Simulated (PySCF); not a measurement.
**Al2(μ-H)2Cl4, the dimer of AlHCl2 bridged by its two hydrogens (SMILES, written as two separate halves: [Cl][AlH][Cl].[Cl][AlH][Cl]): values from several kinds of calculation**

**Molecular properties.** Dipole moment: 0.00 D (CAM-B3LYP/def2-TZVP, PySCF) [1]. Dipole moment: 0.00 D (PBE/def2-TZVP, PySCF) [1]. Dipole moment: 0.00 D (ωB97X/def2-TZVP, PySCF) [2]. Highest occupied level: -10.84 eV (CAM-B3LYP/def2-TZVP, PySCF) [1]. Highest occupied level: -8.10 eV (PBE/def2-TZVP, PySCF) [1]. Highest occupied level: -11.90 eV (ωB97X/def2-TZVP, PySCF) [2]. Mean static polarisability: 93.1 bohr³ (CAM-B3LYP/def2-TZVP, PySCF) [1]. Mean static polarisability: 99.6 bohr³ (PBE/def2-TZVP, PySCF) [1]. Mean static polarisability: 92.2 bohr³ (ωB97X/def2-TZVP, PySCF) [2]. Orbital gap: 10.11 eV (CAM-B3LYP/def2-TZVP, PySCF) [1]. Orbital gap: 5.47 eV (PBE/def2-TZVP, PySCF) [1]. Orbital gap: 12.29 eV (ωB97X/def2-TZVP, PySCF) [2].

[1] gas phase, geometry B3LYP-D3(BJ)/def2-SVP. [2] gas phase, geometry PBE0-D3(BJ)/def2-SVP.

Each value carries the errors of the level beside it; levels differ from row to row.
